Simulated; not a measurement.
SiBiO$_{3}$ in space group P4mm (No. 99; Si on 1b, Bi on 1a, O on 2c, O on 1b) at seven volumes, plane-wave PAW r²SCAN, shape and atoms relaxed at each. One row is withheld.

| V (Å³/atom) | P (GPa) |
|---|---|
| 11.529 | 16.65 |
| 11.909 | 10.27 |
| 12.289 | 4.69 |
| 12.669 | 0.00 |
| 13.049 | -3.90 |
| 13.430 | -7.05 |
| 13.810 | ? |

Fit the shown pressures and predict the withheld one.

Third-order Birch–Murnaghan: P = (3/2)B₀(x^(7/2) − x^(5/2))[1 + (3/4)(B′ − 4)(x − 1)] with x = (V₀/V)^(2/3). Least squares on the six rows gives V₀ = 12.674 Å³/atom, B₀ = 140.8 GPa, B′ = 4.74. At V = 13.810, x = 0.9444 and P = -9.87 GPa. The run itself gave -9.53 GPa.

The start of the workflow was typed in or built on a structure type; neither database checked (COD, Materials Project) lists it. Whether it is the stable phase at ambient conditions was not checked. Symmetry was held in the r²SCAN relaxation; its stability against distortions is not shown here. The volume moved by 20 % from the start of the relaxation. Scalar-relativistic: spin–orbit coupling is off unless named, which matters more the heavier the elements.

Potentials: the earlier of the program's two PAW sets. The files were generated under PBE; for other functionals the program regenerates the frozen cores, and for LDA and PBEsol the local potential too.
